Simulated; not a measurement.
All numbers below come from DFT PBE, scalar-relativistic, plane waves, PAW. Cutoff 420 eV, Γ-centred meshes of about 0.25 Å⁻¹ or finer for metals and 0.3 Å⁻¹ for insulators (2π included), Gaussian smearing. No spin polarisation.

A search for Al3BiO3 relaxed 22 candidates briefly (structure types from databases with the species swapped, cells proposed by chemical analogy and random cells on Wyckoff sites, of up to 14 atoms; 3 more gave no result) and refined the best few, then tested the leader with random kicks and phonons.

Energies over the elements count from the elements' standard structures at the same level (O₂ as a molecule), with no fitted energy shifts.

Q: Which structure came out lowest?

A: Space group P2_1/m (No. 11), monoclinic, a = 9.253 Å, b = 3.052 Å, c = 9.344 Å, β = 109.7°. Al on its first site has 3 O at 1.85–1.86 Å and 1 Bi at 2.99 Å; Al on its second site is surrounded by 3 O at 1.82–1.84 Å and 1 Bi at 2.87 Å; Al on its third site is surrounded by 3 O at 1.82–1.83 Å and 1 Bi at 2.74 Å; around Bi lie 3 Al at 2.74–2.99 Å and 2 Bi at 3.05 Å; O on its first site is surrounded by 3 Al at 1.82–1.86 Å; 2 more sites not described. It came from a cell proposed by chemical analogy (P6_3/m), after a further fall when its atoms were moved at random. Its energy over the elements is −1.90 eV/atom, and it has no gap on the mesh. Its phonons show no mode under −5 cm⁻¹ on the q points computed, but dip to 98i cm⁻¹ between them, so its stability is open.

```
Al Bi O
1.0
     9.25287    0.00000    0.00000
     0.00000    3.05171    0.00000
    -3.14835    0.00000    8.79720
Al Bi O
6 2 6
Cartesian
  2.5801 0.7629 1.2329
  0.2304 2.2888 2.8850
  6.9415 0.7629 1.5776
  3.5244 2.2888 7.5643
  -0.8370 2.2888 7.2196
  5.8742 0.7629 5.9122
  1.3239 2.2888 5.5351
  4.7806 0.7629 3.2621
  1.6396 2.2888 1.7349
  -0.7024 0.7629 2.4469
  7.0100 2.2888 0.5896
  4.4649 0.7629 7.0623
  -0.9055 0.7629 8.2076
  6.8069 2.2888 6.3503
```

It is the lowest that this search found, not a proven ground state; larger cells weren't tried, and a mixture of other phases may lie lower. These runs have no spin–orbit coupling, which can matter for Bi. The runs of the search kept here took about 220 CPU minutes on Intel(R) Xeon(R) 6975P-C (Granite Rapids), a shared host. Some types were kept out of the candidates beforehand, so the set may lack a known form.
